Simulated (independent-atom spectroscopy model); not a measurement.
Simulated without chemical shifts from Dirac-Slater cross sections, dipole angular factors and TPP-2M paths; analyser transmission is flat. The TPP-2M gap parameter is set to 0, which shortens the paths if the solid is an insulator. Listed are full shells bound by more than 14 eV, with kinetic energy above 150 eV and area above 1 % of the strongest (a doublet is listed only if both partners pass the cuts on binding and kinetic energy, and then whole if its stronger partner passes 1 %); Auger lines and the 2s levels of N, O and F are left out, and shallow levels are bands in real solids. Conditions: photon energy 1486.7 eV, 45° between source and analyser; density 8.319 g/cm³.

Question: Every element of the compound shows at least one peak. Which elements are present, and in what ratio?

```tsv
binding energy (eV)	relative intensity
43.2	15.5
46.3	8.0
75.0	7.1
188.0	9.3
280.0	100.0
284.2	68.6
461.5	78.4
483.3	39.2
586.1	25.9
```

In this model the signal per atom, relative to the largest, is 1.00 for the peak at 280.0, 0.0622 for the peak at 188.0.

Answer: B₃Ru₂. Assignments: 43.2 Ru 4p3/2, 46.3 Ru 4p1/2, 75.0 Ru 4s, 188.0 B 1s, 280.0 Ru 3d5/2, 284.2 Ru 3d3/2, 461.5 Ru 3p3/2, 483.3 Ru 3p1/2, 586.1 Ru 3s. Intensity over signal per atom gives Ru 100.0/1.00 ≈ 100, B 9.3/0.0622 ≈ 150, in the ratio 2 : 3.
